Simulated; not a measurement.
Simulated powder pattern, Ag Kα, λ = 0.560885 Å (kinematic, ideal powder, no thermal factors, no anomalous dispersion; the 30 strongest lines at most, above 1 %, up to 2θ = 30°):

| 2θ (°) | d (Å) | I/Imax (%) |
|---|---|---|
| 7.90 | 4.072 | 3.8 |
| 13.70 | 2.351 | 71 |
| 15.83 | 2.036 | 100 |
| 17.72 | 1.821 | 1.7 |
| 19.42 | 1.663 | 9.0 |
| 22.46 | 1.440 | 59 |
| 23.85 | 1.357 | 2.3 |
| 26.41 | 1.228 | 26 |
| 27.60 | 1.176 | 18 |
| 28.75 | 1.129 | 3.0 |
| 29.86 | 1.088 | 3.6 |

The pattern belongs to a structure relaxed with PBEsol (plane waves, PAW).

Problem. Which compound is it?
A) VN, P-43m (V on 4e, N on 4e)
B) N, α-N2
C) Fe, bcc (W type)
D) Ag, P6/mmm (Ag on 2e, Ag on 2d, Ag on 3f)

Solution. A, VN, P-43m (V on 4e, N on 4e)

Problem. Give the lattice parameters.

Solution. a = 4.072 Å.

The start of the workflow was typed in or built on a structure type; neither database checked (COD, Materials Project) lists it. It is not the phase usual at ambient conditions (space group No. 225). The PBEsol relaxation kept the symmetry of its start; of distortions, only those at the zone centre were tested. The workflow began spin-polarised and lost its moments.

Potentials: the earlier of the program's two PAW sets. The files were generated under PBE; for other functionals the program regenerates the frozen cores, and for LDA and PBEsol the local potential too.
